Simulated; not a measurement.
Q: Free-standing sheets of Y2CF2, M2XT2 MXene (fcc sites)-type layer and Ti2CO2, M2XT2 MXene (fcc sites)-type layer are relaxed with DFT-PBE with PAW potentials. Aligned at the vacuum level, what band offsets and what type of junction result?

A: Y2CF2: VBM -4.27, CBM -3.13 eV; Ti2CO2: VBM -5.80, CBM -5.46 eV. Valence offset 1.53 eV (Y2CF2 higher), conduction offset 2.33 eV (Ti2CO2 lower): type III (broken gap).

Mismatch of the primitive lattice constants: 3.574 against 3.029 Å, 18.0 %.

Natural alignment of Kohn–Sham levels: no interface dipole, strain or quasiparticle shift.

All cells were relaxed under the symmetry of their starts (and spin orders); stability against distortions was not tested throughout. Rows with no word on spin ran without spin polarisation. Scalar-relativistic: spin–orbit coupling is off unless named, which matters more the heavier the elements. Constructed layers (a layer type filled with these elements): Y2CF2, M2XT2 MXene (fcc sites)-type layer; Ti2CO2, M2XT2 MXene (fcc sites)-type layer.

Potentials: the later of the program's two PAW sets.
